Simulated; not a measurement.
Cr:
```
Cr
1.0
    2.30669     0.00000     0.00000
    0.00000     2.30669     0.00000
    0.00000     0.00000     2.30669
Cr
1
Cartesian
  0.00000   0.00000   0.00000
```

Relaxed with PBEsol. Special points in fractions of this cell's reciprocal vectors: Γ (0.000, 0.000, 0.000); X (0.000, 0.500, 0.000); M (0.500, 0.500, 0.000); R (0.500, 0.500, 0.500).

**Question.** List the band energies nearest the Fermi level at these points for the unnamed program at the PBEsol level (PAW).

**Answer.** In eV from the Fermi level; about four levels below and three above (degenerate sets whole), none deeper than 8.9 eV; … stands for higher levels left out; points with the same levels are listed once.

```
k              below           above
-  -----------------  --------------
Γ  -7.57 -3.38 -3.38  2.58 2.58 2.58
X  -3.22 -2.57 -0.75     0.48 0.48 …
M        -4.89 -1.77  0.94 0.94 3.99
R  -3.18 -3.18 -3.18     4.11 4.11 …
```

Space group Pm-3m (simple cubic). A made-up cell: these elements were put on the sites of a structure type; neither database checked (COD, Materials Project) lists it. It is not the phase usual at ambient conditions (space group No. 229). The PBEsol relaxation kept the symmetry of its start. At this level the phase is mechanically unstable. The workflow began spin-polarised and lost its moments.

Potentials: the earlier of the program's two PAW sets. The files were generated under PBE; for other functionals the program regenerates the frozen cores, and for LDA and PBEsol the local potential too.
